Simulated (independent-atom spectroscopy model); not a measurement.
Simulated without chemical shifts from Dirac-Slater cross sections, dipole angular factors and TPP-2M paths; analyser transmission is flat. The TPP-2M gap parameter is set to 0, which shortens the paths if the solid is an insulator. At this photon energy non-dipole terms are ignored and TPP-2M is extrapolated. Listed are full shells bound by more than 14 eV, with kinetic energy above 150 eV and area above 1 % of the strongest (a doublet is listed only if both partners pass the cuts on binding and kinetic energy, and then whole if its stronger partner passes 1 %); Auger lines and the 2s levels of N, O and F are left out, and shallow levels are bands in real solids. Conditions: photon energy 5414.7 eV, 45° between source and analyser; density 1.709 g/cm³.

**Question.** Which composition gives this spectrum?

```csv
binding energy (eV),relative intensity
25.4,1.5
44.3,2.6
49.3,1.2
88.6,5.7
346.2,8.6
349.7,4.5
438.4,19.1
1303.0,79.6
4038.5,100.0
```

In this model the signal per atom, relative to the largest, is 1.00 for the peak at 4038.5, 0.398 for the peak at 1303.0.

A. CaMg₂
B. CaMg₁₅
C. CaMg
D. CaMg₇

**Answer.** A. Assignments: 25.4 Ca 3p, 44.3 Ca 3s, 49.3 Mg 2p, 88.6 Mg 2s, 346.2 Ca 2p3/2, 349.7 Ca 2p1/2, 438.4 Ca 2s, 1303.0 Mg 1s, 4038.5 Ca 1s. Intensity over signal per atom gives Ca 100.0/1.00 ≈ 100, Mg 79.6/0.398 ≈ 200, in the ratio 1 : 2.
